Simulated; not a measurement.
Polymorphs of SnO$_{2}$, each relaxed with DFT-LDA with PAW potentials:

A: Pbcn
a = 4.703 Å, b = 5.695 Å, c = 5.205 Å, α = 90.00°, β = 90.00°, γ = 90.00°

```json
[
 {"atom": "Sn", "site": "4c", "symmetry": ".2.", "x": "0.0000", "y": "0.1673", "z": "0.7500"},
 {"atom": "O", "site": "8d", "symmetry": "1", "x": "0.2310", "y": "0.1049", "z": "0.4224"}
]
```

B: rutile (P4_2/mnm)
a = b = 4.7226 Å, c = 3.1902 Å, α = β = γ = 90.00°

```tsv
atom	site	symmetry	x	y	z
Sn	2a	m.mm	0.0000	0.0000	0.0000
O	4f	m.2m	0.3061	0.3061	0.0000
```

Order them by energy per atom at 0 K (lowest first) at the level LDA.

B (+0 meV/atom), A (+12 meV/atom)

Give each one's gap.

A 1.50 eV; B 1.16 eV.

Not the usual ambient phase: A. All cells were relaxed under the symmetry of their starts (and spin orders); stability against distortions was not tested throughout. Scalar-relativistic: spin–orbit coupling is off unless named, which matters more the heavier the elements.

Energies hold the estimated change up to a 700 eV cutoff; steps of a few meV lie near the error of the meshes.

Potentials: the later of the program's two PAW sets.
